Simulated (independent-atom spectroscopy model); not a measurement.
X-ray reflectivity of Bi₂Se₃ / Ru / GaAs

Model calculation of the specular X-ray reflectivity by Parratt recursion with Névot-Croce roughness and Henke factors; no beam divergence or background; θ is the grazing angle of incidence, not 2θ. Photon energy 6930.3 eV; layers from the top.

```
 layer  density (g/cm³)  thickness (nm)  roughness of its top (nm)
Bi₂Se₃             5.82            28.9                       0.87
    Ru             11.1            33.9                       0.27
  GaAs             5.32       substrate                       0.15
```

(θ (°), log₁₀ R): (0.070, -0.02), (0.090, -0.02), (0.110, -0.03), (0.130, -0.04), (0.150, -0.04), (0.170, -0.05), (0.190, -0.06), (0.210, -0.07), (0.230, -0.08), (0.250, -0.09), (0.270, -0.11), (0.290, -0.13), (0.310, -0.16), (0.330, -0.20), (0.350, -0.29), (0.370, -0.51), (0.390, -1.02), (0.410, -0.66), (0.430, -0.61), (0.450, -0.97), (0.470, -1.80), (0.490, -0.91), (0.510, -0.70), (0.530, -0.87), (0.550, -1.33), (0.570, -2.08), (0.590, -1.93), (0.610, -1.70), (0.630, -1.42), (0.650, -1.39), (0.670, -1.77), (0.690, -2.36), (0.710, -2.70), (0.730, -2.79), (0.750, -2.05), (0.770, -1.91), (0.790, -2.14), (0.810, -2.24), (0.830, -2.15), (0.850, -2.38), (0.870, -2.94), (0.890, -2.78), (0.910, -2.76), (0.930, -2.86), (0.950, -2.44), (0.970, -2.26), (0.990, -2.43), (1.010, -3.05), (1.030, -4.25), (1.050, -4.34), (1.070, -3.80), (1.090, -2.84), (1.110, -2.53), (1.130, -2.59), (1.150, -3.03), (1.170, -4.01), (1.190, -3.85), (1.210, -3.70), (1.230, -3.31), (1.250, -2.93)

The reflectivity stays below one half from 0.37° on. Away from its ends the grid shows 9 minima deeper than 0.02 in log₁₀ R, and log₁₀ R is -2.9 at 1.25°.
